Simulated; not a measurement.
**Th$_{2}$Ga, a database entry at a rescaled volume**

```yaml
crystal:
  lattice:
    - [0.00000, 0.00000, 6.02497]
    - [3.78763, -3.78763, 3.01248]
    - [3.78763, 3.78763, -3.01248]
  atoms:
    - { symbol: Th, position: [0.65940, 0.50000, 0.81880] }
    - { symbol: Th, position: [0.15940, 0.18120, 0.50000] }
    - { symbol: Th, position: [0.34060, 0.50000, 0.18120] }
    - { symbol: Th, position: [0.84060, 0.81880, 0.50000] }
    - { symbol: Ga, position: [0.25000, 0.00000, 0.00000] }
    - { symbol: Ga, position: [0.75000, 0.00000, 0.00000] }
```

Level: r2SCAN, no spin polarisation; 500 eV; 7×7×7 Γ-centred mesh; fermi-dirac occupations (width 0.1 eV); the program, fixed geometry.

Question: What happens at the Fermi level?

Answer: It is a metal, with about 6.2 states/eV a cell as the mean within 0.25 eV of the Fermi level, mostly Th d (56 %), Ga p (18 %) and Th f (15 %).

Question: What is the formation energy?

Answer: -0.40 eV an atom against the elements' usual phases (free molecules for gases, crystals otherwise, with no correction for O₂ or N₂), so it is bound against them; other compounds may still compete. Relaxing would lower it.

Question: Describe some of the short contacts.

Answer: Ga–Ga at 3.01 Å: least valence density 0.18 e/Å³ and ELF 0.42 there. Th–Ga at 3.22 Å: least valence density 0.18 e/Å³ and ELF 0.28 there. Th–Th at 3.42 Å: least valence density 0.16 e/Å³ and ELF 0.10 there. Both are smooth PAW fields, read partly inside the augmentation spheres.

Question: Are the atoms at rest?

Answer: Nearly at rest: the largest force is 0.043 eV/Å.

Question: How is the charge shared?

Answer: Bader charges in e: Th +0.63, Ga -1.26. In the mean Th gives up most and Ga takes most.

Question: Is the cell too large or too small?

Answer: The pressure is -2.4 GPa (compression positive), so with the atoms held at these fractions the cell would first shrink.

Origin: a database entry at a rescaled volume.

Run time: the run behind this (6 atoms in its input) took 1.8 min of wall time on one thread (processor not recorded). The program was a development build.
